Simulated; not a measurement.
Input file for the unnamed code:

Unnamed-code input:
```yaml
crystal:
  lattice:
    - [0.0, 2.719608187, 2.719608187]
    - [2.719608187, 0.0, 2.719608187]
    - [2.719608187, 2.719608187, 0.0]
  atoms:
    - { symbol: Ca, position: [0.0, 0.0, 0.0] }
    - { symbol: F, position: [0.75, 0.75, 0.75] }
    - { symbol: F, position: [0.25, 0.25, 0.25] }
kpoints:
  mp_grid: { grid: [9, 9, 9] }
hamiltonian:
  xc: r2scan
  pseudopotentials: { kind: paw }
scf:
  occupations: { method: gaussian, width: 0.01 }
relax:
  f_tol: 0.01
  max_steps: 60
  cell: { stress_tol: 0.015 }
output: { eigenvalues: true }
```

Output (shortened):

```
Relaxation: its limit of steps is 60 (relax.max_steps)
Pseudopotentials: kind: paw
Pseudopotential: Ca, paw, valence charge 10
Pseudopotential: F, paw, valence charge 7
Functional definition: r2SCAN
Crystal: 3 atoms, lattice volume = 40.230 Å³
Basis set: ecut = 500 eV, 965 PW (Γ), exchange–correlation on 120×120×120 points (64 copies of the dense FFT grid, shifted against one another)
Bands: 16, of which v1, the nominal top of the filled ones, is band 12 counted from 1 (11 counted from 0)
Symmetry: 48 space group operations
Space group: Fm-3m (ITA 225), of the structure as read, at distance tolerance 3.4e-5 Å
k-points: 35 of 729
PAW frozen core: Ca, regenerated for the run's functional
PAW frozen core: F, regenerated for the run's functional
Initial wavefunctions: pseudopotential atomic-orbital guess
Eigensolver: davidson
Functional: x = r2scan, c = r2scan; τ floored in thin density (d = 2e-4 eV/Å³)
SCF iter   1: F=—  HF=-3448.049263 eV  |F-HF|=—  |Δ(HF+E_count)|=         —  Δρ=1.02e-2  dr2=4.03e-2  dr2_τ=7.06e-2  ethr=1.77e-3  ⟨swp⟩=7.2  Hψ=3543  notcnv=0
all-band conjugate gradients solve this SCF's bands
preconditioner: auto → none
SCF iter   2: F=—  HF=-3448.120897 eV  |F-HF|=—  |Δ(HF+E_count)|=   7.16e-2  Δρ=6.28e-3  dr2=5.12e-3  dr2_τ=1.52e-3  ethr=1.68e-4  ⟨swp⟩=3.0  Hψ=1458  notcnv=0
SCF iter   3: F=—  HF=-3448.119695 eV  |F-HF|=—  |Δ(HF+E_count)|=   1.20e-3  Δρ=1.80e-3  dr2=4.97e-4  dr2_τ=1.07e-4  ethr=2.13e-5  ⟨swp⟩=2.0  Hψ=1069  notcnv=0
SCF iter   4: F=—  HF=-3448.119648 eV  |F-HF|=—  |Δ(HF+E_count)|=   4.67e-5  Δρ=4.06e-4  dr2=1.77e-5  dr2_τ=7.34e-6  ethr=2.07e-6  ⟨swp⟩=3.0  Hψ=950  notcnv=0
SCF iter   5: F=—  HF=-3448.119653 eV  |F-HF|=—  |Δ(HF+E_count)|=   4.35e-6  Δρ=3.58e-5  dr2=1.44e-7  dr2_τ=4.65e-8  ethr=7.36e-8  ⟨swp⟩=2.0  Hψ=945  notcnv=0
SCF iter   6: F=-3448.119653 eV  HF=-3448.119653 eV  |F-HF|=1.93e-10  |Δ(HF+E_count)|=   1.39e-7  Δρ=1.75e-6  dr2=4.68e-10  dr2_τ=9.82e-11  ethr=4.17e-10  ⟨swp⟩=5.0  Hψ=2543  notcnv=0
SCF 1 converged in 6 iterations: F = -3448.119653 eV  dr2 = 4.68e-10
relax step   1: F+E_penalty+E_count = -3448.11965276 eV  Δ(F+E_penalty+E_count) = +0.000e0 eV  max|allowed force component| = 3.855e-18 eV/Å  Δτ_max = 0.0000 Å  P = -0.001 GPa  Ω = 40.230 Å³  (6 SCF iters, dr2 threshold 1.00e-7 eV, accepted)
Crystal: 3 atoms, lattice volume = 40.230 Å³
Initial density: handed on by an earlier stage of this run
Initial wavefunctions: pseudopotential atomic-orbital guess (no wavefunctions were taken with the density)
iter 1 solved again at ethr=2.93e-7 eV; its pass at ethr=3.10e-3 eV (dr2=7.03e-5 eV) is discarded
SCF iter   1: F=—  HF=-3448.119653 eV  |F-HF|=—  |Δ(HF+E_count)|=         —  Δρ=2.04e-6  dr2=8.66e-10  dr2_τ=1.10e-10  ethr=2.93e-7  ⟨swp⟩=2.7  Hψ=4828  notcnv=0
preconditioner: auto → none
SCF iter   2: F=—  HF=-3448.119653 eV  |F-HF|=—  |Δ(HF+E_count)|=   5.47e-8  Δρ=1.53e-6  dr2=4.74e-10  dr2_τ=1.27e-10  ethr=3.61e-12  ⟨swp⟩=3.3  Hψ=1353  notcnv=0
SCF iter   3: F=—  HF=-3448.119653 eV  |F-HF|=—  |Δ(HF+E_count)|=  1.29e-10  Δρ=4.75e-7  dr2=3.88e-11  dr2_τ=1.07e-11  ethr=1.98e-12  ⟨swp⟩=2.5  Hψ=892  notcnv=0
SCF iter   4: F=—  HF=-3448.119653 eV  |F-HF|=—  |Δ(HF+E_count)|=  2.27e-12  Δρ=1.11e-7  dr2=3.37e-12  dr2_τ=2.74e-12  ethr=1.00e-12  ⟨swp⟩=2.0  Hψ=724  notcnv=0
SCF iter   5: F=-3448.119653 eV  HF=-3448.119653 eV  |F-HF|=9.09e-13  |Δ(HF+E_count)|=  9.09e-13  Δρ=5.18e-8  dr2=8.24e-13  dr2_τ=1.51e-13  ethr=1.00e-12  ⟨swp⟩=4.0  Hψ=1868  notcnv=0
SCF 2 converged in 5 iterations: F = -3448.119653 eV  dr2 = 8.24e-13
relax step   2: F+E_penalty+E_count = -3448.11965276 eV  Δ(F+E_penalty+E_count) = -7.822e-11 eV  max|allowed force component| = 5.011e-18 eV/Å  Δτ_max = 0.0000 Å  P = -0.001 GPa  Ω = 40.230 Å³  stress off target by 1.05e-3 GPa  SCF on the basis re-selected at this cell (its energy is not comparable with the rows above)  (5 SCF iters)
basis re-selected at this cell: Δ(F+E_penalty+E_count) = -7.822e-11 eV, ΔP = +0.000 GPa vs the last step
the relaxation is at rest under the 48 symmetry operations that the run kept from its start: a minimum is not shown …
SCF converged after 5 iterations
Stability not checked (too_few_readings)
Free energy (F): -3448.119653 eV
Harris-Foulkes:  -3448.119653 eV  (|F-HF|=9.09e-13)
Internal energy: -3448.119653 eV  (E = F + TS)
E sigma→0 (E₀):  -3448.119653 eV
Fermi energy:    6.873345 eV
--- Per-component energies (eV) ---
  E_band       = -206.316573
  E_kinetic    = 697.091930
  E_local      = -1780.245825  (includes V_loc(G=0)·N_el)
  E_nonlocal   = 208.410095
  E_hartree    = 634.609915
  E_xc         = -297.508894
  E_vxc        = -429.498979  (∫ρ·V_xc dr)
  E_paw        = -1269.963313  (= ΣΔE_a)
  E_vpaw       = -200.191773  (= ΣTr[D̂ρ^β])
  E_aug_tail   = 0.002147  (compensation charges beyond the density's cutoff)
  E_vtau       = 28.895992  (kinetic-family band-sum trace: ∫τ·v_τ [+ j·A + Jᵃ·Aᵃ] dr)
  E_ewald      = -1640.232259
  E_core_change = -0.283448  (= ΣΔE_core)
  E_smearing   =  0.000000  (= −TS)
  E_closure    =  0.000000  (closes the sum)
  Σ components = -3448.119653   (vs F -3448.119653, Δ=0.00e0)
  [band-id]    e_kinetic+e_local+e_nonlocal+2·e_hartree+e_vxc+e_vpaw+e_augmentation_tail+e_vtau = -206.316582   (vs E_band -206.316573, Δ=-8.61e-6)
--- Forces (eV/Å), atoms counted from 1 ---
  atom   1  Ca     0.00000000     0.00000000     0.00000000
  atom   2  F      0.00000000     0.00000000     0.00000000
  atom   3  F      0.00000000     0.00000000     0.00000000
  max |Σ_I F_I| component: 1.50e-17 eV/Å
--- Stress (GPa, compression-positive) ---
       -0.001047       0.000000       0.000000
        0.000000      -0.001047       0.000000
        0.000000       0.000000      -0.001047
  P = ⅓ Tr σ = -0.0010 GPa (-0.010 kbar)
  The stress holds the Pulay correction. Without it, at fixed plane waves, as pw.x and ABINIT print it: P = -0.1148 GPa
  The stress includes an estimate of the error left by incomplete SCF convergence (largest component 0.0000 GPa).
--- Band table (eV; the first three rows and the last of 35) ---
  k-point 0: bands = ["-34.3186", "-18.2252", "-17.4598", "-14.3791", "-14.3791", "-14.3791", "0.7320", "0.7320", "0.7320", "2.6057", "2.6057", "2.6057", "10.8983", "12.9089", "12.9089", "15.1327"]
  k-point 1: bands = ["-34.3144", "-18.2484", "-17.4901", "-14.3842", "-14.3842", "-14.3350", "0.7886", "0.7886", "0.8349", "2.4637", "2.5489", "2.5489", "11.2166", "12.9322", "12.9322", "15.0068"]
  k-point 2: bands = ["-34.3039", "-18.2896", "-17.5873", "-14.3972", "-14.3972", "-14.2176", "0.9420", "0.9420", "1.0915", "2.1415", "2.3986", "2.3986", "11.9826", "12.9913", "12.9913", "14.7699"]
  k-point 34: bands = ["-34.2719", "-18.2195", "-18.0800", "-14.4848", "-14.1714", "-14.0529", "0.5935", "0.7599", "1.6880", "1.9207", "2.5845", "2.7244", "12.0046", "13.4726", "13.7559", "13.9093"]
  band table: 16 of 16 bands, residual norms ≤ 1.0e-3 eV
--- Relaxed structure (1 steps of the walk, 1 accepted, 1 SCFs on fresh bases) ---
  F+E_penalty+E_count = -3448.11965276 eV   max|allowed force component| = 5.011e-18 eV/Å   (the final SCF, on the basis selected at the relaxed cell)
to start a new deck from the relaxed geometry:
  cell:  # Å, volume = 40.2299 Å³
    - [0.0, 2.719608187, 2.719608187]
    - [2.719608187, 0.0, 2.719608187]
    - [2.719608187, 2.719608187, 0.0]
  atoms:
    - { symbol: Ca, position: [0.0, 0.0, 0.0] }
    - { symbol: F, position: [0.75, 0.75, 0.75] }
    - { symbol: F, position: [0.25, 0.25, 0.25] }
```

Cost: about 8 core-seconds (a rough figure) on shared cores.

The cell was relaxed with r²SCAN under the symmetry of its start.

Potentials: the later of the program's two PAW sets.

The unnamed code is a plane-wave DFT program.
